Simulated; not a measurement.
Crystals of one structure type (zinc blende), relaxed and computed with PBE (plane waves, PAW).

| crystal | a (Å) | gap (eV) | ΔH_f (eV/atom) | B₀ by P(V) fit (GPa) |
|---|---|---|---|---|
| InP | 5.960 | 0.44 | -0.24 | 59.2 |
| GaAs | 5.745 | 0.16 | -0.35 | 60.2 |
| InAs | … | … | … | … |
| InSb | 6.635 | none | -0.13 | 36.7 |

**Question.** Some entries are withheld; supply them.

**Answer.** 
- InAs, a (Å): 6.187
- InAs, gap (eV): none
- InAs, ΔH_f (eV/atom): -0.24
- InAs, B₀ by P(V) fit (GPa): 48.4

All cells were relaxed under the symmetry of their starts (and spin orders); stability against distortions was not tested throughout. Spin–orbit coupling is left out wherever it is not named.

Potentials: the earlier of the program's two PAW sets.

Formation energies count from the lowest solids of the elements computed at the same level, not from gases.
